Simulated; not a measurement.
**Molecular dynamics of ThCr2Si2-type ThMn2Si2**

Computed with an electronic-structure code (plane waves, PAW, 420 eV cutoff): PBEsol, scalar-relativistic, collinear spin, 4×4×4 k-mesh, Gaussian smearing of 0.05 eV. The datasets are the program's generated set soft_2.

The start was a prototype's sites filled with these elements; the Crystallography Open Database holds the compound in this structure.

A 1×1×2 supercell of the relaxed crystal (10 atoms) starts from its ideal positions with Maxwell–Boltzmann velocities for 300 K; NVT with a Nosé–Hoover thermostat, time step 1.5 fs.

```yaml
crystal:
  lattice:
    - [-1.9754825129, 1.9754825129, 5.1352560838]
    - [1.9754825129, -1.9754825129, 5.1352560838]
    - [3.9509650258, 3.9509650258, -10.2705121675]
  atoms:
    - { symbol: Th, position: [0.0, 0.0, 0.0] }
    - { symbol: Mn, position: [0.75, 0.25, 0.25], spin: 1.83 }
    - { symbol: Mn, position: [0.25, 0.75, 0.25], spin: 1.83 }
    - { symbol: Si, position: [0.3749811305, 0.3749811305, 0.5] }
    - { symbol: Si, position: [0.6250188695, 0.6250188695, 0.5] }
    - { symbol: Th, position: [0.0, 0.0, 0.5] }
    - { symbol: Mn, position: [0.75, 0.25, 0.75], spin: 1.83 }
    - { symbol: Mn, position: [0.25, 0.75, 0.75], spin: 1.83 }
    - { symbol: Si, position: [0.3749811305, 0.3749811305, 1.0] }
    - { symbol: Si, position: [0.6250188695, 0.6250188695, 1.0] }
basis:
  ecutwfc: 420
  ecutrho_ratio: 4
kpoints:
  mp_grid: { grid: [4, 4, 4] }
hamiltonian:
  xc: pbesol
scf:
  occupations: { method: gaussian, width: 0.05 }
  lower_state_search: "off"
output:
  forces: true
  stress: true
  eigenvalues: true
  populations: true
magnetization:
  spin_polarized: true
md:
  timestep: 1.5
  n_steps: 40
  ensemble: nvt_nose_hoover
  temperature: 300
  initial_velocities: maxwell_boltzmann
  seed: 843295
```

Launched as:
```sh
dft run input.yaml --threads 8 --pin off --max-ram 12288MiB --backend cpu --events-out ev --progress --plain --runs-dir out
```

Problem. How do temperature, potential energy and pressure develop over the first steps?

Solution. Kinetic energy flows into the lattice: the temperature goes from 300 K to a minimum of 79 K at 25.5 fs and stands at 83 K after 60 fs, with the potential energy 28 meV/atom over the start. Starting from the bottom of their wells, the modes swing together and trade kinetic for potential energy, and the thermostat adds or takes energy besides: kinetic plus potential energy has changed by 2 meV/atom at the last step. The run is far too short for thermal averages. The temperature counts 3N − 3 degrees of freedom, and the pressure holds the kinetic part.

| t (fs) | T (K) | E_pot − E_pot(0) (meV/atom) | P (GPa) | rms shift (Å) | drift of the conserved energy (meV/atom) |
| --- | --- | --- | --- | --- | --- |
| 0.0 | 300 | 0.0 | -0.12 | 0.000 | 0.00 |
| 6.0 | 270 | 3.5 | -0.05 | 0.023 | 0.01 |
| 12.0 | 195 | 12.3 | 0.11 | 0.043 | 0.03 |
| 18.0 | 118 | 21.3 | 0.27 | 0.058 | 0.05 |
| 24.0 | 80 | 25.8 | 0.35 | 0.066 | 0.05 |
| 30.0 | 93 | 24.4 | 0.31 | 0.070 | 0.04 |
| 36.0 | 132 | 20.1 | 0.22 | 0.070 | 0.02 |
| 42.0 | 158 | 17.5 | 0.17 | 0.071 | 0.01 |
| 48.0 | 148 | 19.1 | 0.21 | 0.074 | 0.01 |
| 54.0 | 112 | 23.7 | 0.33 | 0.078 | 0.03 |
| 60.0 | 83 | 27.6 | 0.43 | 0.079 | 0.05 |

Positions (Å) and forces (eV/Å) at t = 55.5 fs:

```xyz
10
Lattice="-1.975 1.975 5.135 1.975 -1.975 5.135 3.951 3.951 -10.271" Properties=species:S:1:pos:R:3:forces:R:3 pbc="T T T"
Th   -0.014    0.026   -0.015    0.138   -0.547    0.136
Mn    0.023    1.970    2.546   -0.010   -0.091   -0.022
Mn    1.939   -0.114    2.619    0.937    0.746   -0.507
Si    2.031    1.930   -1.242   -0.868    0.298   -0.382
Si    2.006    1.873    1.229   -0.335    0.561    0.813
Th    1.989    2.035   -5.120    0.184   -1.222   -0.225
Mn    1.979    3.891   -2.589   -0.227    0.082    0.350
Mn    3.917    1.904   -2.554    0.478   -0.030   -0.417
Si    3.963    3.946   -6.468   -0.528   -0.064    0.457
Si    3.947    3.890   -3.835    0.231    0.267   -0.203
```

Cost: 12 min on 8 threads of Intel(R) Xeon(R) Platinum 8375C CPU @ 2.90GHz (Ice Lake) (shared host), peak memory 1.3 GiB.

Spin–orbit coupling, which matters for such heavy elements, is left out. The k-mesh is coarse, so small energy differences aren't converged.
